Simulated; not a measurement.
# Sr6Ir: balancing the decomposition

Method: DFT PBE, scalar-relativistic, plane waves, PAW. Settings: cutoff 420 eV, Γ-centred meshes spaced at most about 0.3 Å⁻¹, and about 0.25 Å⁻¹ or finer for metals (2π included), Gaussian smearing. No spin polarisation.

The zero of energy is the elements' standard structures at the same level; no fitted shifts are applied.

All energies are static (0 K, no zero-point motion). These runs have no spin–orbit coupling, which can matter for Ir.

A trial structure of Sr6Ir (reached from: Zn6Mo type (Fm-3m); relaxed: space group Fm-3m (No. 225), a = 10.567 Å) has a formation energy of 0.388 eV/atom. At its composition the lowest mixture among the elements and 1 reference phase computed alike (others may be missing) consists of these:

| phase | source | ΔE_f (eV/atom) |
| --- | --- | --- |
| Sr (solid) | element | 0.000 |
| SrIr2 (Fd-3m) | COD | -0.255 |

Q: Write the balanced decomposition and find its energy per atom, per formula unit and per mole of formula units.

A: Balancing Sr and Ir gives 2 Sr6Ir → 11 Sr + SrIr2. The left side holds 14 atoms, and the products take 11/14 (Sr) and 3/14 (SrIr2) of them. The mixture therefore lies at 11/14 × (0.000) + 3/14 × (-0.255) = -0.055 eV/atom. The reaction energy is -0.055 − (0.388) = -0.443 eV/atom. Times 7 atoms that is -3.101 eV per Sr6Ir, and times 96.485 it is -299 kJ per mole of Sr6Ir. Decomposition is downhill, so the trial structure is unstable against this mixture.
